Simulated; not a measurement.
NbRu (P2/m), relaxed with r²SCAN (plane waves, PAW): a = 4.582 Å, b = 3.058 Å, c = 6.926 Å, α = 90.00°, β = 102.80°, γ = 90.00°.

- ΔH_f (eV/atom): -0.25

The same phase is relaxed and computed with PBE in the same code. What are the cell and these values now?

a = 4.6095 Å, b = 3.0666 Å, c = 6.9517 Å, α = 90.00°, β = 102.81°, γ = 90.00°.

- ΔH_f (eV/atom): -0.21

Typed or built starts, not in the databases checked: NbRu, P2/m (Nb on 2m, Nb on 1a, Ru on 1e, Ru on 2n). All cells were relaxed under the symmetry of their starts (and spin orders); stability against distortions was not tested throughout. Named crystals with no word on spin ran without spin polarisation. Spin–orbit coupling is left out wherever it is not named.

Potentials: the earlier of the program's two PAW sets. The files were generated under PBE; for other functionals the program regenerates the frozen cores, and for LDA and PBEsol the local potential too.

The program is a plane-wave DFT code.

Formation energies count from the lowest solids of the elements computed at the same level, not from gases.
